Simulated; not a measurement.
In r²SCAN (plane waves, PAW), GaNi$_{3}$ in the Cu3Au type structure (Pm-3m) relaxes to a = 3.539 Å. Ga has 12 nearest neighbours from 2.50 Å (cuboctahedral); Ni has 12 nearest neighbours from 2.50 Å (cuboctahedral). Against the elements it lies at -0.28 eV/atom, with no fitted shifts.

Electronic character: metallic (no gap). The magnetic state found is ferromagnetic. The net moment is 0.24 μB per atom.

An equation-of-state fit gives a bulk modulus of 203 GPa. Bader charges are Ga +0.46, Ni -0.15 e.

The first step of the workflow began from a Materials Project structure, measured or hypothetical; the Crystallography Open Database copy checked does not list it. Its standing as an ambient phase is unchecked. Symmetry was held in the r²SCAN relaxation; its stability against distortions is not shown here. The final state is ferromagnetic, the only order run, not a proven ground state. Other orbital occupations within this spin state were not tried. For itinerant 3d metals, meta-GGAs of the SCAN family and hybrids are commonly reported to give too large moments. The references are the lowest solids computed at this level, not always the standard phases. Spin–orbit coupling is left out wherever it is not named.

Potentials: the later of the program's two PAW sets.
